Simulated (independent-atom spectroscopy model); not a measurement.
**X-ray reflectivity of In / InP / Al / Rh / GaN**

Calculated: specular X-ray reflectivity by Parratt recursion with Névot-Croce roughness and Henke factors; no beam divergence or background; θ is the grazing angle of incidence, not 2θ. Photon energy 6930.3 eV; layers from the top.

| layer | density (g/cm³) | thickness (nm) | roughness of its top (nm) |
| --- | --- | --- | --- |
| In | 6.85 | 1.67 | 0.48 |
| InP | 4.61 | 6.73 | 0.49 |
| Al | 2.43 | 2.23 | 0.12 |
| Rh | 11.35 | 10.7 | 0.54 |
| GaN | 6.15 | substrate | 0.56 |

| θ (°) | log₁₀ R |
| --- | --- |
| 0.1 | -0.03 |
| 0.15 | -0.05 |
| 0.2 | -0.07 |
| 0.25 | -0.10 |
| 0.3 | -0.14 |
| 0.35 | -0.22 |
| 0.4 | -0.43 |
| 0.45 | -0.79 |
| 0.5 | -0.50 |
| 0.55 | -0.48 |
| 0.6 | -0.73 |
| 0.65 | -1.35 |
| 0.7 | -2.42 |
| 0.75 | -2.82 |
| 0.8 | -2.76 |
| 0.85 | -2.01 |
| 0.9 | -1.72 |
| 0.95 | -1.71 |
| 1 | -1.93 |
| 1.05 | -2.31 |
| 1.1 | -2.59 |
| 1.15 | -2.68 |
| 1.2 | -2.96 |
| 1.25 | -3.47 |
| 1.3 | -3.09 |
| 1.35 | -2.75 |
| 1.4 | -2.70 |
| 1.45 | -2.85 |
| 1.5 | -3.09 |
| 1.55 | -3.17 |
| 1.6 | -3.17 |
| 1.65 | -3.33 |
| 1.7 | -3.81 |
| 1.75 | -4.80 |
| 1.8 | -4.08 |
| 1.85 | -3.79 |
| 1.9 | -3.85 |
| 1.95 | -4.09 |
| 2 | -4.15 |
| 2.05 | -4.03 |

The reflectivity stays below one half from 0.4° on. Away from its ends the grid shows 5 minima deeper than 0.02 in log₁₀ R, and log₁₀ R is -4.0 at 2.05°.
